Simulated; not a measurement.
The end point of a relaxation of Pb. Space group Fm-3m (No. 225). All values below come from r2SCAN (plane waves to 500 eV, PAW, scalar-relativistic).

Space group Fm-3m (No. 225); a = b = c = 7.564 Å, α = β = γ = 90.00°

```csv
atom,site,symmetry,x,y,z
Pb,8c,-43m,0.2500,0.2500,0.2500
Pb,4a,m-3m,0.0000,0.0000,0.0000
```
(The calculation used a cell of 3 atoms; values per cell refer to that cell.)

```json
{
 "volume_per_atom": "36.06 Å³",
 "band_gap": "no gap (metallic)",
 "Density of states at the Fermi level": "about 0.38 states/eV/atom (0.05 eV Fermi–Dirac broadening, 11×11×11 k-mesh)",
 "shortest_distances": "Pb–Pb 3.28 Å",
 "k-mesh": "11×11×11"
}
```

No spin polarisation in the result.

The run could not lose the symmetry of its start: the end is stationary, and may be a saddle point rather than a minimum.

All atoms sit on sites fixed by symmetry, so only the cell could relax.

The relaxed structure here is a generated cell of Pb: the first start was made by a random draw of sites in a space group, and the end was not matched to a known phase here, so it may be hypothetical. A known form of Pb has the same space group but another cell.
